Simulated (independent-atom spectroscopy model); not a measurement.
## X-ray reflectivity of HfO₂ / MgO

Model calculation of the specular X-ray reflectivity by Parratt recursion with Névot-Croce roughness and Henke factors; no beam divergence or background; θ is the grazing angle of incidence, not 2θ. Photon energy 17479.3 eV; layers from the top.

| layer | density (g/cm³) | thickness (nm) | roughness of its top (nm) |
| --- | --- | --- | --- |
| HfO₂ | 9.07 | 24 | 0.19 |
| MgO | 3.58 | substrate | 0.27 |

```tsv
θ (°)	log₁₀ R
0.07	-0.03
0.09	-0.04
0.11	-0.05
0.13	-0.06
0.15	-0.09
0.17	-0.15
0.19	-0.45
0.21	-0.95
0.23	-1.03
0.25	-1.82
0.27	-1.46
0.29	-1.59
0.31	-2.33
0.33	-2.05
0.35	-1.91
0.37	-2.32
0.39	-2.84
0.41	-2.34
0.43	-2.34
0.45	-2.86
0.47	-3.11
0.49	-2.64
0.51	-2.68
0.53	-3.23
0.55	-3.38
0.57	-2.92
0.59	-2.97
0.61	-3.50
0.63	-3.66
0.65	-3.19
0.67	-3.20
0.69	-3.70
0.71	-3.94
0.73	-3.44
0.75	-3.41
0.77	-3.84
0.79	-4.21
0.81	-3.68
0.83	-3.60
0.85	-3.97
0.87	-4.45
0.89	-3.92
0.91	-3.78
0.93	-4.07
0.95	-4.64
0.97	-4.17
0.99	-3.96
1.01	-4.18
1.03	-4.77
1.05	-4.42
1.07	-4.14
1.09	-4.28
1.11	-4.83
1.13	-4.68
1.15	-4.32
1.17	-4.39
1.19	-4.87
1.21	-4.93
1.23	-4.51
1.25	-4.51
```

The reflectivity stays below one half from 0.19° on. Away from its ends the grid shows 13 minima deeper than 0.02 in log₁₀ R, and log₁₀ R is -4.5 at 1.25°.
